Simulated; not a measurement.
## 209Bi NMR of the central transition in Bi2S3

Cell: a structure deposited in the COD, ions relaxed with PBE at fixed cell.

Space group Pnma (No. 62); a = 11.3450, b = 3.9940, c = 11.1930 Å.

```csv
site,Wyckoff,site symmetry,x,y,z
Bi1,4c,.m.,0.4866,0.2500,0.3251
Bi5,4c,.m.,0.3388,0.7500,0.0320
S9,4c,.m.,0.2845,0.2500,0.1922
S13,4c,.m.,0.5498,0.7500,0.1292
S17,4c,.m.,0.3780,0.7500,0.4438
```

One atom of each set is listed.

Computed with an electronic-structure code: DFT, r2SCAN, plane waves and PAW, scalar-relativistic, 500 eV cutoff, Γ-centred 3×7×3 k-points, Fermi–Dirac smearing 0.02 eV.

209Bi has I = 9/2 and Q = -516.0 mb (Pyykkö 2018); at 16.4 T its Larmor frequency is ν₀ = 114.2 MHz (from the bare nuclear moment; shielding lowers the observed one by a per cent or two). Only the quadrupole interaction is simulated: positions count from each site's isotropic chemical shift, and shift anisotropy, dipolar and J coupling are left out.

The Bi sites: Bi1 (4 atoms; 7 S at 2.70–3.38 Å); Bi5 (4 atoms; 7 S at 2.63–3.32 Å).

Fitted components of the simulated spectrum:

```csv
component,|C_Q| (MHz),η
A,112,0.97
B,278,0.08
```

Q: Which site most likely gives which component?

A: By the calculation, A is Bi1, B is Bi5. Like point charges on the first shell alone (each adding as 1/d³) would give the same order.

Spin–orbit coupling is left out, which by the program's warning shifts gradients at and beside heavy atoms such as Bi by some per cent, and by up to a factor of two. Newer work puts Q(²⁰⁹Bi) near −420 mb, which would lower these couplings by about a fifth.

The run behind this (20 atoms in its input) took 2.6 min of wall time on 2 threads of Intel Xeon at 2.5 GHz (Skylake/Cascade Lake), with a peak memory of 2.4 GiB. Launch command: `dft run input.yaml --threads 2 --pin off --max-ram 5120MiB --backend cpu --events-out ev --progress --plain --runs-dir out`. The host was shared with other jobs. The program was a development build.
